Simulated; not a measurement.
**Question.** Zr₂Cu (MoSi2 or CaC2 type, I4/mmm) is relaxed with r²SCAN in a plane-wave PAW code. What lattice parameters of the conventional cell result?

**Answer.** a = 3.218 Å, c = 11.193 Å.

**Question.** Give the free coordinates with the occupied sites.

**Answer.** In one choice of origin and axes:

| atom | site | symmetry | x | y | z |
|---|---|---|---|---|---|
| Zr | 4e | 4mm | 0.0000 | 0.0000 | 0.3463 |
| Cu | 2a | 4/mmm | 0.0000 | 0.0000 | 0.0000 |

The first step of the workflow began from a Materials Project structure, measured or hypothetical; the Crystallography Open Database files this formula in space group No. 139, but the cells were not matched. Whether it is the stable phase at ambient conditions was not checked. Symmetry was held in the r²SCAN relaxation; whether a distortion lowers the energy is not shown. The run is not spin-polarised. Axis ratios of metals converge slowly with the k-mesh, so a and c are less sure than the volume.

Potentials: the later of the program's two PAW sets.
